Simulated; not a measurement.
A starting guess for AlBRu₃:

```yaml
crystal:
  lattice:
    - [4.25530, 0.00000, 0.00000]
    - [0.00000, 4.25530, 0.00000]
    - [0.00000, 0.00000, 4.25530]
  atoms:
    - { symbol: Al, position: [0.00000, 0.00000, 0.00000] }
    - { symbol: Ru, position: [0.00000, 0.50000, 0.50000] }
    - { symbol: Ru, position: [0.50000, 0.00000, 0.50000] }
    - { symbol: Ru, position: [0.50000, 0.50000, 0.00000] }
    - { symbol: B, position: [0.50000, 0.50000, 0.50000] }
```

### Question
What pressure does PBE (plane waves, PAW) find here?

### Answer
-23.7 GPa.

### Question
Cell and atoms are relaxed under the start's symmetry. What changes?

### Answer
The volume shrinks by 13.7 % and the energy changes by -180 meV/atom; space group Pm-3m. Structure at the end of this first relaxation, on a coarse k-mesh:
```yaml
crystal:
  lattice:
    - [4.05096, 0.00000, 0.00000]
    - [0.00000, 4.05096, 0.00000]
    - [0.00000, 0.00000, 4.05096]
  atoms:
    - { symbol: Al, position: [0.00000, 0.00000, 0.00000] }
    - { symbol: Ru, position: [0.00000, 0.50000, 0.50000] }
    - { symbol: Ru, position: [0.50000, 0.00000, 0.50000] }
    - { symbol: Ru, position: [0.50000, 0.50000, 0.00000] }
    - { symbol: B, position: [0.50000, 0.50000, 0.50000] }
```

The start of the workflow was typed in or built on a structure type; neither database checked (COD, Materials Project) lists it. Its standing as an ambient phase is unchecked. Symmetry was held in the PBE relaxation; its stability against distortions is not shown here. No spin polarisation was allowed.

Potentials: the later of the program's two PAW sets.
